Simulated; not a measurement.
Cr$_{2}$OSSe:
```
CELL_PARAMETERS angstrom
      3.86606     0.00000     0.00000
      0.00000     3.86606     0.00000
      0.00000     0.00000    33.00000
ATOMIC_POSITIONS crystal
  O  0.00000 0.00000 0.50926
  Cr 0.00000 0.50000 0.50287
  Cr 0.50000 0.00000 0.50287
  Se 0.50000 0.50000 0.45145
  S  0.50000 0.50000 0.54855
```
The run is spin-polarised; directions of the spins, atom by atom: 0 ↑ ↓ 0 0.
Free-standing layer in the xy plane with vacuum along z and no interaction between images.

In-plane strain on the PBE-relaxed layer, atoms relaxed; DFT-PBE with PAW potentials. Band edges on the k-mesh, from the upper vacuum level. Strained cells keep their symmetry and size, so buckling under compression is not allowed; words on stability below refer to the unstrained layer.

```
strain x / y (%)  ΔE (meV/atom)  tension xx (N/m)  tension yy (N/m)  thickness (Å)  VBM (eV)  CBM (eV)
----------------  -------------  ----------------  ----------------  -------------  --------  --------
-2 / -2                       ?                 ?                 ?              ?         ?         ?
-1 / 0                      1.3             -1.39             -0.05           3.21     -5.77     -5.42
0 / 0                       0.0              0.00              0.00           3.20     -5.80     -5.43
0 / 1                       1.3              0.05              1.32           3.19     -5.77     -5.47
1 / 0                       1.3              1.32              0.05           3.19     -5.77     -5.47
2 / 2                         ?                 ?                 ?              ?         ?         ?
```

Problem. Complete the blanks.

Solution. 
- 2 / 2, ΔE (meV/atom): 10.2
- 2 / 2, tension xx (N/m): 2.63
- 2 / 2, tension yy (N/m): 2.63
- 2 / 2, thickness (Å): 3.17
- 2 / 2, VBM (eV): -5.83
- 2 / 2, CBM (eV): -5.51
- -2 / -2, ΔE (meV/atom): 10.9
- -2 / -2, tension xx (N/m): -3.04
- -2 / -2, tension yy (N/m): -3.04
- -2 / -2, thickness (Å): 3.24
- -2 / -2, VBM (eV): -5.72
- -2 / -2, CBM (eV): -5.33

Space group P4mm (V2Se2O-type). The layer was typed in or built on a layer type; whether it exists free-standing was not checked. The cell was relaxed with PBE under the symmetry of its start, as lowered by the spin order; whether a distortion lowers the energy is not shown. The final state is antiferromagnetic, chosen from 5 collinear starts compared on coarse meshes (ties went to the first, and starts can fall back to one state), not a proven ground state. No Hubbard U is applied. Scalar-relativistic: spin–orbit coupling is off unless named, which matters more the heavier the elements.

Potentials: the later of the program's two PAW sets.

Edges and masses are those of Kohn–Sham bands, whose gap is no quasiparticle gap.
